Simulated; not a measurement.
Q: Monolayer Sc$_{2}$C (1T M2X-type, P-3m1 in the vacuum cell, 3 atoms) is relaxed with r²SCAN+D4 in a plane-wave PAW code. What in-plane lattice and thickness result?

A: a = 3.335 Å; 2.41 Å between the outermost nuclei.

Electronic character: metallic. Work function: 3.81 eV. Magnetic order: ferromagnetic. Net moment: 0.67 μB per atom.

The layer was typed in or built on a layer type; whether it exists free-standing was not checked. Symmetry was held in the r²SCAN+D4 relaxation; its stability against distortions is not shown here. The final state is ferromagnetic. Two antiferromagnetic starts lost their moments and ended higher in energy; the ferromagnetic state is still not a proven ground state. Other orbital occupations within this spin state were not tried.

Potentials: the later of the program's two PAW sets.
